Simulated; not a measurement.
ZnSe:
```
CELL_PARAMETERS angstrom
      0.00000     2.81681     2.81681
      2.81681     0.00000     2.81681
      2.81681     2.81681     0.00000
ATOMIC_POSITIONS crystal
  Zn 0.00000 0.00000 0.00000
  Se 0.25000 0.25000 0.25000
```

x, y and z are the axes in which the lattice vectors are written.

**Question.** Give the high-frequency dielectric tensor and the Born effective charge tensors of the independent atoms from DFPT, PBEsol (plane waves, PAW).

**Answer.** 
ε∞:
```
7.43  0.00  0.00
0.00  7.43  0.00
0.00  0.00  7.43
```
Z* of atom 1 (Zn), rows: field, columns: displacement, in e:
```
2.01  0.00  0.00
0.00  2.01  0.00
0.00  0.00  2.01
```
Z* of atom 2 (Se), rows: field, columns: displacement, in e:
```
-2.01   0.00   0.00
 0.00  -2.01   0.00
 0.00   0.00  -2.01
```

Space group F-43m (zinc blende). The cell was relaxed with PBEsol under the symmetry of its start. Spin–orbit coupling is left out wherever it is not named.

Potentials: the earlier of the program's two PAW sets. The files were generated under PBE; for other functionals the program regenerates the frozen cores, and for LDA and PBEsol the local potential too.
